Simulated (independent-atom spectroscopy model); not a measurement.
Calculated for a thin film: kinematic factor at the mean atomic weight, Rutherford cross section in the laboratory frame with L'Ecuyer screening, area = atoms × cross section. Energy loss, isotope splitting and nuclear resonances are left out, resolution is ideal, and atoms about as light as the ion give no peak. Conditions: 1.5 MeV ⁴He ions, scattering angle 160°.

Q: Which composition gives this spectrum?

```csv
energy (keV),relative intensity
1200,63.2
1259,100.0
```

In this model the signal per atom, relative to the largest, is 0.632 for the peak at 1200, 1.00 for the peak at 1259.

A. YGa
B. Y₅Ga₃
C. YGa₆
D. YGa₂

A: A. Assignments: 1200 Ga, 1259 Y. Intensity over signal per atom gives Ga 63.2/0.632 ≈ 100, Y 100.0/1.00 ≈ 100, in the ratio 1 : 1.
